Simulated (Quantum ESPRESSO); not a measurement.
```
CELL_PARAMETERS angstrom
     -3.16734     3.16734     3.16734
      3.16734    -3.16734     3.16734
      3.16734     3.16734    -3.16734
ATOMIC_POSITIONS crystal
  Mo 0.00000 0.00000 0.00000
  F  0.71067 0.71067 0.00000
  F  0.28933 0.28933 0.00000
  F  0.00000 0.71067 0.71067
  F  0.00000 0.28933 0.28933
  F  0.71067 0.00000 0.71067
  F  0.28933 0.00000 0.28933
```
The geometry is a computed Materials Project entry, not a measured one. It is MoF6 in Im-3m; whether this form has been observed was not checked. Stability against distortions was not tested. Forces on the atoms reach 0.31 eV/Å at this level. The run has no spin polarisation.

With PBE (a modified build of Quantum ESPRESSO; gradients by PAW reconstruction on its ground state; JTH PAW datasets, 22.5 Ha):

| quantity | PBE |
|---|---|
| Vzz F (a.u.) | 0.362 |

Cores are frozen. Against all-electron runs on small test molecules, this scheme's |Vzz| missed by −6 to +4 % (−29 % in KF) on F.

Task: What does the LDA, on its own JTH datasets and the same geometry, give?

Result: 
```json
[
 {"quantity": "Vzz F (a.u.)", "LDA": "0.334", "LDA − PBE": "-0.029"}
]
```
